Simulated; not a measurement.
Mo$_{2}$Cl$_{2}$N:
```yaml
crystal:
  lattice:
    - [3.14783, 0.00000, 0.00000]
    - [-1.57391, 2.72610, 0.00000]
    - [0.00000, 0.00000, 38.00000]
  atoms:
    - { symbol: Cl, position: [0.00000, 0.00000, 0.42146] }
    - { symbol: Mo, position: [0.66667, 0.33333, 0.47069] }
    - { symbol: N, position: [0.00000, 0.00000, 0.50000] }
    - { symbol: Mo, position: [0.33333, 0.66667, 0.52931] }
    - { symbol: Cl, position: [0.00000, 0.00000, 0.57854] }
```
Free-standing layer in the xy plane with vacuum along z and no interaction between images.

Relaxed with PBE.

Task: All from PBE (plane waves, PAW), unless another level is named. Give the electronic character.

Result: metallic.

Task: And the gap with spin–orbit coupling?

Result: none.

Task: Next, the work function?

Result: 4.77 eV.

Space group P-3m1 (M2XT2 MXene (hcp sites)-type). The layer was typed in or built on a layer type; whether it exists free-standing was not checked. The PBE relaxation kept the symmetry of its start; its stability against distortions is not shown here. The workflow began spin-polarised and lost its moments. Scalar-relativistic: spin–orbit coupling is off unless named, which matters more the heavier the elements.

Potentials: the later of the program's two PAW sets.
